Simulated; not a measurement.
NiO (rock salt, Fm-3m) under volume change, DFT-HSE06 with PAW potentials, shape and atoms relaxed at each volume.

```
V (Å³/atom)  E − E(relaxed) (meV/atom)  P (GPa)  gap on the k-mesh (eV)
-----------  -------------------------  -------  ----------------------
8.555                                …        …                       …
8.828                                …        …                       …
9.101                              0.0     0.00                    4.51
9.374                              5.1    -5.85                    4.30
9.647                             19.4   -10.82                    4.11
```

Question: What belongs in the gaps?

Answer: 
- 8.555, E − E(relaxed) (meV/atom): 24.2
- 8.555, P (GPa): 14.99
- 8.555, gap on the k-mesh (eV): 4.72
- 8.828, E − E(relaxed) (meV/atom): 5.7
- 8.828, P (GPa): 6.89
- 8.828, gap on the k-mesh (eV): 4.67

Question: What does a third-order Birch–Murnaghan fit give for V₀, B₀ and B′?

Answer: V₀ = 9.10 Å³/atom, B₀ = 211 GPa, B′ = 4.4.

Question: How does the gap respond to pressure, judged by a smooth fit over all five volumes?

Answer: dE_g/d ln V ≈ -5.4 eV, so dE_g/dP = −(dE_g/d ln V)/B₀ ≈ 25 meV/GPa (for the gap sampled on this mesh). The rows next to equilibrium alone give a steeper slope, as the gap grows much more slowly between the two smallest volumes.

Symmetry was held in the HSE06 relaxation, as lowered by the spin order. The final state is antiferromagnetic, chosen from 3 collinear starts compared on coarse meshes with r²SCAN (ties went to the first, and starts can fall back to one state), not a proven ground state. Textbook magnetic order: antiferromagnetic. Other orbital occupations within this spin state were not tried.

Potentials: the earlier of the program's two PAW sets. The files were generated under PBE; for other functionals the program regenerates the frozen cores, and for LDA and PBEsol the local potential too.
